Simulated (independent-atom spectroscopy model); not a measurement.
Calculated: angle-resolved photoelectron peak ratio of a uniform film on a substrate, with effective attenuation lengths from TPP-2M inelastic mean free paths (nominal band gaps) corrected for elastic scattering by the single-scattering albedo, Dirac-Hartree-Slater cross sections, magic-angle geometry in the dipole approximation. Angles are from the surface normal. Film Au (17.98 g/cm³) on MgO (3.58 g/cm³), photon energy 1486.7 eV, peaks Au 4d5/2 (film) and Mg 1s (substrate).

Attenuation lengths: 1.08 nm for the film peak in the film, 0.391 nm for the substrate peak in the film and 0.545 nm in the substrate.

Question: The model is R = R∞·[1 − exp(−d/(L_f cos θ))]/exp(−d/(L_s cos θ)), with L_f and L_s the lengths of the film and substrate peaks in the film, and R∞ = 2.104 the ratio of the two bulk signals. How thick is the film?

```tsv
emission angle (°)	film/substrate ratio
0	3.69
10	3.82
20	4.25
30	5.15
40	7.00
45	8.66
50	11.3
55	16.0
```

Answer: d = 0.57 nm. At normal emission 1 − exp(−d/L_f) = 0.409 and exp(−d/L_s) = 0.233, which gives R ≈ 3.69.
